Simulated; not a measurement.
Here is the system:

MgCo4Ge6:
```xyz
11
Lattice="-3.0515 3.0515 4.2993 3.0515 -3.0515 4.2993 3.0515 3.0515 -4.2993" Properties=species:S:1:pos:R:3 pbc="T T T"
Mg     0.0000     0.0000     0.0000
Co     1.9474     1.9474     0.6763
Co    -1.1041     1.1041     3.6230
Co     1.1041     1.1041     4.9756
Co     1.1041    -1.1041     3.6230
Ge     1.0119     1.0119     2.5310
Ge     1.0119    -1.0119     6.0676
Ge     2.0396     2.0396    -1.7683
Ge    -1.0119     1.0119     6.0676
Ge     0.0000     3.0515     0.0000
Ge     3.0515     0.0000     0.0000
```

This is the r²SCAN-relaxed structure.

**Question.** All from plane-wave PAW r²SCAN, unless another level is named. Predict the electronic character.

**Answer.** metallic (no gap).

**Question.** And the formation energy from the elements (no fitted shifts)?

**Answer.** -0.12 eV/atom.

**Question.** And the density of states at the Fermi level?

**Answer.** 0.25 states/eV per atom (mean over ±0.08 eV).

Space group I-42m. The first step of the workflow began from a Materials Project structure, measured or hypothetical; the Crystallography Open Database copy checked does not list it. Its standing as an ambient phase is unchecked. The r²SCAN relaxation kept the symmetry of its start; whether a distortion lowers the energy is not shown. The run is not spin-polarised. The references are the lowest solids computed at this level, not always the standard phases. Scalar-relativistic: spin–orbit coupling is off unless named, which matters more the heavier the elements.

Potentials: the later of the program's two PAW sets.
